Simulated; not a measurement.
Trial structure types under relaxation

Theory: DFT PBE, scalar-relativistic, plane waves, PAW. Settings: cutoff 420 eV, Γ-centred meshes no coarser than 0.19 Å⁻¹ for metals and 0.3 Å⁻¹ for insulators (2π included), Gaussian smearing.

Each formula is placed on the named type at a guessed volume, then cell and atoms relax at zero pressure without lowering the symmetry. Keeping the type says nothing about stability against other structures or lower symmetry. Neighbours of unlike kind are counted within 25 % of the shortest distance of their pair. The atoms listed around a site end at a clear gap in distance instead, so their number can differ.

No dispersion correction is applied, so the spacing between layers, chains or molecules is poorly fixed, and with it the volume and density. Spin–orbit coupling is left out.

**Question.** NaP3 on the anti-Na3As type (P6_3/mmc, No. 194), with Na for As, P for Na: does the type hold?

**Answer.** Yes: a = 4.674 Å, c = 7.996 Å. Around Na lie 3 P at 2.70 Å and 8 P at 2.90–2.91 Å; around P on Wyckoff site b (2 atoms of the primitive cell) lie 3 Na at 2.70 Å and 6 P at 2.91 Å; P on Wyckoff site f (4 atoms of the primitive cell) is coordinated by 1 P at 2.19 Å.

**Question.** Does HfCu2 keep the rutile type (P4_2/mnm, No. 136), with Hf for Ti, Cu for O?

**Answer.** Only loosely: the neighbours of unlike kind stay the same, but the proportions of the cell change a good deal: a = 5.140 Å, c = 4.764 Å. Hf has 2 Cu at 2.48 Å and 4 Cu at 2.65 Å; Cu is coordinated by 1 Cu at 2.32 Å, 1 Hf at 2.48 Å and 2 Hf at 2.65 Å.

**Question.** TeSe2 on the cadmium chloride type (R-3m, No. 166), with Te for Cd, Se for Cl: does the type hold?

**Answer.** Yes: a = 3.987 Å, c = 20.273 Å. Te is coordinated by 6 Se at 2.84 Å; Se is coordinated by 3 Te at 2.84 Å.

**Question.** YMn2 on the rutile type (P4_2/mnm, No. 136), with Y for Ti, Mn for O: does the type hold?

**Answer.** Only loosely: the neighbours of unlike kind stay the same, but the proportions of the cell change a good deal: a = 5.134 Å, c = 5.501 Å. Y has 2 Mn at 2.51 Å and 4 Mn at 2.97 Å; around Mn lie 1 Mn at 2.24 Å and 1 Y at 2.51 Å (next Y at 2.97 Å). It keeps a net moment of 2.16 μB per atom.

Cost: 4 runs of about 20 core-minutes in all, on Intel Xeon 6975P-C (Granite Rapids), Arm Neoverse V1, Arm Neoverse V2 and other processors (shared hosts).